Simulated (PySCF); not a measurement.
**C2H7BrSi (SMILES C[SiH](C)Br): properties at several levels of theory**

**Molecular properties.** Dipole moment: 2.19 D (PBE/def2-TZVP, PySCF) [1]. Dipole moment: 2.27 D (r2SCAN/def2-TZVP, PySCF) [1]. Highest occupied level: -6.81 eV (PBE/def2-TZVP, PySCF) [1]. Highest occupied level: -7.14 eV (r2SCAN/def2-TZVP, PySCF) [1]. Mean static polarisability: 72.1 bohr³ (PBE/def2-TZVP, PySCF) [1]. Mean static polarisability: 70.1 bohr³ (r2SCAN/def2-TZVP, PySCF) [1]. Orbital gap: 6.43 eV (PBE/def2-TZVP, PySCF) [1]. Orbital gap: 7.15 eV (r2SCAN/def2-TZVP, PySCF) [1].

[1] gas phase, geometry PBE0-D3(BJ)/def2-SVP.

Levels differ between rows, so values are not all on one footing.
